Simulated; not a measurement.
# TeBr2: what symmetry allows forces and stress to be

```
CELL_PARAMETERS angstrom
8.63418 -0.34481 -0.14421
-0.34481 8.63418 0.14421
-0.06583 0.06583 4.15627
ATOMIC_POSITIONS crystal
Te 0.99870 0.00130 0.96935
Te 0.50763 0.49237 0.50191
Br 0.34340 0.33964 0.06762
Br 0.66036 0.65660 0.06762
Br 0.15784 0.84216 0.50535
Br 0.83207 0.16793 0.38815
```

Theory: DFT PBEsol, scalar-relativistic, plane waves, PAW.

Settings: cutoff 420 eV, Γ-centred mesh 4×4×10 on the computed 6-atom cell, Gaussian smearing of 0.05 eV; no spin polarisation.

This distorted cell has space group Cm, with 2 operations.

Q: Without a calculation: in which directions can each atom feel a force?

A: A force must be left unchanged by every operation that keeps its atom in place, so it lies in the space that those operations leave fixed. Atoms that the group maps onto each other feel forces of one size.
```
atom site symmetry operations at the site equivalent to atom allowed force (Cartesian)
 Te1              m                       2                   1  in the plane normal to (0.71, 0.71, 0.00)
 Te2              m                       2                   2  in the plane normal to (0.71, 0.71, 0.00)
 Br3              1                       1                   3                              any direction
 Br4              1                       1                   3                              any direction
 Br5              m                       2                   5  in the plane normal to (0.71, 0.71, 0.00)
 Br6              m                       2                   6  in the plane normal to (0.71, 0.71, 0.00)
```

That leaves 11 independent force components of 18, tied by 2 conditions that the forces sum to zero, so 9 remain. A relaxation in this cell that keeps the symmetry moves the atoms in these directions alone.

Q: And the stress tensor?

A: It must be invariant under the point group, which leaves 4 independent components: xx = yy. Further linear relations between components hold in this frame.

Q: Do the computed values obey this?

A: Yes. Forces (eV/Å):
```
Te1 -0.127  0.127  0.136
Te2 -0.048  0.048  0.232
Br3 -0.233 -0.296 -0.106
Br4  0.296  0.233 -0.106
Br5 -0.536  0.536 -0.407
Br6  0.648 -0.648  0.250
```

Stress (GPa, compression positive, xx yy zz yz xz xy): -0.90 -0.90 -2.30 0.42 -0.42 1.29. The program imposes the same operations on density, forces and stress, so this confirms the analysis and is no independent test of the calculation.

 The cell holds chains, and where no dispersion correction was added their binding is poorly described.

The PBEsol single point behind this (6 atoms in its input) took 24 s of wall time on one thread (processor not recorded). The program was a development build.
